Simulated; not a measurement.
**CmSi2 in the fluorite structure**

Method: PBEsol, scalar-relativistic; collinear spin; PAW, 420 eV, Γ-centred 8×8×8 mesh, 0.05 eV Gaussian smearing; PAW files: the program's generated set soft_2.

```yaml
crystal:
  lattice:
    - [0.00000, 3.20330, 3.20330]
    - [3.20330, 0.00000, 3.20330]
    - [3.20330, 3.20330, 0.00000]
  atoms:
    - { symbol: Cm, position: [0.00000, 0.00000, 0.00000] }
    - { symbol: Si, position: [0.25000, 0.25000, 0.25000] }
    - { symbol: Si, position: [0.75000, 0.75000, 0.75000] }
```

The start was a prototype's sites filled with these elements. The Crystallography Open Database lists the compound in space group I41/amd, so this is a trial structure.

Magnetic state: ferromagnetic, site spin moments Cm 6.14; Si -0.09 μB.

The cell has space group Fm-3m (read at 0.01 Å). In it the stress is 0.00, 0.00, 0.00, 0.00, 0.00, 0.00 GPa and the largest force component 0.000 eV/Å. Each change below starts from this cell, without further relaxation. Stress is in GPa, positive in compression, in the order xx, yy, zz, yz, xz, xy; energies are counted from the cell above and are free energies with the smearing's entropy, which match forces and stress in a metal.

Q: What happens when atom 2 (Si) is moved by 0.05 Å along z?

A: The energy changes by 7.0 meV per cell, and the force on it along the shift is -0.280 eV/Å (−F/u = 5.59 eV/Å²). Stress: 0.07, 0.07, -0.01, 0.00, 0.00, -1.05.
```tsv
atom	Fx (eV/Å)	Fy	Fz
Cm1	0.000	0.000	0.271
Si2	0.000	0.000	-0.280
Si3	0.000	0.000	0.009
```
In a harmonic crystal the energy would rise by −½F·u = ½ × 5.59 × 0.05² eV = 7.0 meV, which matches.

Q: What stress follows from an engineering strain of 2 % in xx, atoms carried along?

A: -1.14, -1.22, -1.22, 0.00, 0.00, 0.00 GPa; the energy changes by 4.7 meV per cell. Spin moments: Cm 6.17; Si -0.10 μB.
The stress across the strain changes more than along it (C12 over C11 with clamped atoms), which a stable cubic crystal can't show: the cell is unstable or the mesh too coarse.
The change of the stress over the strain gives a clamped-atom stiffness of about 57 GPa for this component, a secant value that lies under the elastic constant in tension and over it in compression, by several per cent for each per cent of strain.
In a harmonic crystal the energy would rise by V(½Cε² − σ₀ε), with σ₀ the stress of the unstrained cell, = 4.7 meV, which matches.

Without a U the 5f levels of Cm lie too near the Fermi level, so their share of the states there, and what hangs on it, is overstated. No spin–orbit coupling, a notable omission for heavy elements. Site moments are of spin, integrated over atomic spheres. Only parallel moments were tried, so the real magnetic order may be another.

A lower state of the open shells can't be excluded.

Timing: 3 timed runs behind this (inputs of 3 atoms) needed 8.8 to 16 s of wall time each, on 4 threads of Arm Neoverse N1. Launch command: `dft run input.yaml --threads 4 --pin off --max-ram 4096MiB --backend cpu --events-out ev --progress --plain --runs-dir out`. The hosts were shared, so the times are rough. The program was a development build.
